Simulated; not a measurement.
Question: Free-standing sheets of WSe2, 1H layer and PtSe2, 1T layer are relaxed with LDA (plane waves, PAW). Aligned at the vacuum level, what band offsets and what type of junction result?

Answer: WSe2: VBM -5.35, CBM -3.67 eV; PtSe2: VBM -5.90, CBM -4.54 eV. Valence offset 0.55 eV (WSe2 higher), conduction offset 0.87 eV (PtSe2 lower): type II (staggered).

Mismatch of the primitive lattice constants: 3.247 against 3.673 Å, 11.6 %.

Natural alignment of Kohn–Sham levels: no interface dipole, strain or quasiparticle shift.

All cells were relaxed under the symmetry of their starts (and spin orders); stability against distortions was not tested throughout. Rows with no word on spin ran without spin polarisation. Spin–orbit coupling is left out wherever it is not named.

Potentials: the later of the program's two PAW sets.

Edges and masses are those of Kohn–Sham bands, whose gap is no quasiparticle gap.
